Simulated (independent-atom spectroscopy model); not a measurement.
# X-ray reflectivity of Si₃N₄ / ZrN / InP

Simulated: specular X-ray reflectivity by Parratt recursion with Névot-Croce roughness and Henke factors; no beam divergence or background; θ is the grazing angle of incidence, not 2θ. Photon energy 10000 eV; layers from the top.

```csv
layer,density (g/cm³),thickness (nm),roughness of its top (nm)
Si₃N₄,2.83,29.4,0.81
ZrN,6.27,10.3,0.57
InP,4.81,substrate,0.56
```

| θ (°) | log₁₀ R |
| --- | --- |
| 0.07 | 0.00 |
| 0.09 | 0.00 |
| 0.11 | -0.01 |
| 0.13 | -0.01 |
| 0.15 | -0.01 |
| 0.17 | -0.01 |
| 0.19 | -0.03 |
| 0.21 | -0.11 |
| 0.23 | -0.14 |
| 0.25 | -0.18 |
| 0.27 | -0.63 |
| 0.29 | -0.76 |
| 0.31 | -0.71 |
| 0.33 | -1.04 |
| 0.35 | -1.88 |
| 0.37 | -1.98 |
| 0.39 | -1.76 |
| 0.41 | -1.94 |
| 0.43 | -2.28 |
| 0.45 | -2.67 |
| 0.47 | -3.78 |
| 0.49 | -3.04 |
| 0.51 | -2.37 |
| 0.53 | -2.25 |
| 0.55 | -2.47 |
| 0.57 | -3.13 |
| 0.59 | -3.17 |
| 0.61 | -2.70 |
| 0.63 | -2.65 |
| 0.65 | -2.94 |
| 0.67 | -3.70 |
| 0.69 | -4.82 |
| 0.71 | -3.75 |
| 0.73 | -3.56 |
| 0.75 | -3.51 |
| 0.77 | -3.51 |
| 0.79 | -3.73 |
| 0.81 | -4.43 |
| 0.83 | -4.19 |
| 0.85 | -3.59 |
| 0.87 | -3.44 |
| 0.89 | -3.58 |
| 0.91 | -4.04 |
| 0.93 | -4.42 |
| 0.95 | -4.01 |
| 0.97 | -3.87 |
| 0.99 | -4.02 |
| 1.01 | -4.49 |
| 1.03 | -5.61 |
| 1.05 | -5.82 |
| 1.07 | -5.10 |
| 1.09 | -4.73 |
| 1.11 | -4.51 |
| 1.13 | -4.51 |
| 1.15 | -4.77 |
| 1.17 | -5.12 |
| 1.19 | -4.78 |
| 1.21 | -4.49 |
| 1.23 | -4.47 |
| 1.25 | -4.69 |

The reflectivity stays below one half from 0.27° on. Away from its ends the grid shows 9 minima deeper than 0.02 in log₁₀ R, and log₁₀ R is -4.7 at 1.25°.
